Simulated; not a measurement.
A starting guess for Al:

```xyz
6
Lattice="0.0000 3.6717 3.6717 3.6717 0.0000 3.6717 3.6717 3.6717 0.0000" Properties=species:S:1:pos:R:3 pbc="T T T"
Al     5.5076     5.5076     5.5076
Al     3.6717     3.6717     3.6717
Al     2.7538     0.9179     2.7538
Al     0.9179     0.9179     0.9179
Al     0.9179     2.7538     2.7538
Al     2.7538     2.7538     0.9179
```

Task: What pressure does DFT-r²SCAN with PAW potentials find here?

Result: 1.2 GPa.

Task: Cell and atoms are relaxed under the start's symmetry. What changes?

Result: The volume grows by 1.5 % and the energy changes by -1 meV/atom; space group Fd-3m. Structure at the end of this first relaxation, on a coarse k-mesh:
```xyz
6
Lattice="0.0000 3.6895 3.6895 3.6895 0.0000 3.6895 3.6895 3.6895 0.0000" Properties=species:S:1:pos:R:3 pbc="T T T"
Al     5.5342     5.5342     5.5342
Al     3.6895     3.6895     3.6895
Al     2.7671     0.9224     2.7671
Al     0.9224     0.9224     0.9224
Al     0.9224     2.7671     2.7671
Al     2.7671     2.7671     0.9224
```

The start of the workflow was typed in or built on a structure type; neither database checked (COD, Materials Project) lists it. It is not the phase usual at ambient conditions (space group No. 225). The r²SCAN relaxation kept the symmetry of its start; its stability against distortions is not shown here.

Potentials: the later of the program's two PAW sets.
